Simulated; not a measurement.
Y5Si3:
```xyz
16
Lattice="8.4510 0.0000 0.0000 -4.2255 7.3188 0.0000 0.0000 0.0000 6.3807" Properties=species:S:1:pos:R:3 pbc="T T T"
Y     -3.1965     5.5365     4.7855
Y     -1.0290     1.7823     1.5952
Y      2.0580     0.0000     1.5952
Y      6.3930     0.0000     4.7855
Y      1.0290     1.7823     4.7855
Y      3.1965     5.5365     1.5952
Y      0.0000     4.8792     3.1903
Y      4.2255     2.4396     3.1903
Y      4.2255     2.4396     0.0000
Y      0.0000     4.8792     0.0000
Si     3.3332     0.0000     4.7855
Si     5.1178     0.0000     1.5952
Si     1.6666     2.8866     1.5952
Si     2.5589     4.4321     4.7855
Si    -1.6666     2.8866     4.7855
Si    -2.5589     4.4321     1.5952
```

This is the PBE-relaxed structure.

All from PBE (plane waves, PAW), unless another level is named. Give the electronic character.

metallic (no gap).

Next, the density of states at the Fermi level?

0.57 states/eV per atom (mean over ±0.08 eV).

Predict the formation energy from the elements (no fitted shifts).

-0.73 eV/atom.

Space group P6_3/mcm. The workflow started from a Materials Project entry (that database holds measured and hypothetical structures alike); the Crystallography Open Database copy checked does not list it. Whether it is the stable phase at ambient conditions was not checked. Symmetry was held in the PBE relaxation; whether a distortion lowers the energy is not shown. The run is not spin-polarised. The references are the lowest solids computed at this level, not always the standard phases. Scalar-relativistic: spin–orbit coupling is off unless named, which matters more the heavier the elements.

Potentials: the later of the program's two PAW sets.
